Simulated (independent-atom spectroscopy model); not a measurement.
Simulated survey. Each area is atoms × Dirac-Hartree-Slater cross section × dipole angular factor (unpolarised light) × TPP-2M mean free path, with flat transmission and tabulated elemental binding energies, so there are no chemical shifts. The TPP-2M gap parameter is set to 0, which shortens the paths if the solid is an insulator. Listed are full shells bound by more than 14 eV, with kinetic energy above 150 eV and area above 1 % of the strongest (a doublet is listed only if both partners pass the cuts on binding and kinetic energy, and then whole if its stronger partner passes 1 %); Auger lines and the 2s levels of N, O and F are left out, and shallow levels are bands in real solids. Conditions: photon energy 1486.7 eV, 90° between source and analyser; density 4.931 g/cm³.

**Question.** Every element of the compound shows at least one peak. Which elements are present, and in what ratio?

```
binding energy (eV)  relative intensity
               14.8                 1.4
               17.0                0.73
               21.1                 5.1
               37.5                 1.8
               47.2                 4.8
               82.3                 2.5
               89.9                11.2
               92.6                 7.8
              120.5                51.3
              162.5                16.5
              163.6                 8.4
              178.6                 9.0
              192.0                 4.3
              224.6                21.1
              230.9                24.2
              243.3                 9.9
              253.5                 3.7
              319.2                 8.5
              638.7                20.2
              649.9                10.3
              769.1                 9.4
              780.5                47.1
              795.7                31.9
              980.4               100.0
             1003.3                66.2
             1063.0                16.2
             1137.0                 6.5
             1293.0                 3.7
```

In this model the signal per atom, relative to the largest, is 0.942 for the peak at 780.5, 1.00 for the peak at 980.4, 0.403 for the peak at 638.7, 0.0970 for the peak at 230.9.

**Answer.** BaNd₂MnS₅. Assignments: 14.8 Ba 5p3/2, 17.0 Ba 5p1/2, 21.1 Nd 5p, 37.5 Nd 5s, 47.2 Mn 3p, 82.3 Mn 3s, 89.9 Ba 4d5/2, 92.6 Ba 4d3/2, 120.5 Nd 4d, 162.5 S 2p3/2, 163.6 S 2p1/2, 178.6 Ba 4p3/2, 192.0 Ba 4p1/2, 224.6 Nd 4p3/2, 230.9 S 2s, 243.3 Nd 4p1/2, 253.5 Ba 4s, 319.2 Nd 4s, 638.7 Mn 2p3/2, 649.9 Mn 2p1/2, 769.1 Mn 2s, 780.5 Ba 3d5/2, 795.7 Ba 3d3/2, 980.4 Nd 3d5/2, 1003.3 Nd 3d3/2, 1063.0 Ba 3p3/2, 1137.0 Ba 3p1/2, 1293.0 Ba 3s. Intensity over signal per atom gives Ba 47.1/0.942 ≈ 50, Nd 100.0/1.00 ≈ 100, Mn 20.2/0.403 ≈ 50, S 24.2/0.0970 ≈ 250, in the ratio 1 : 2 : 1 : 5.
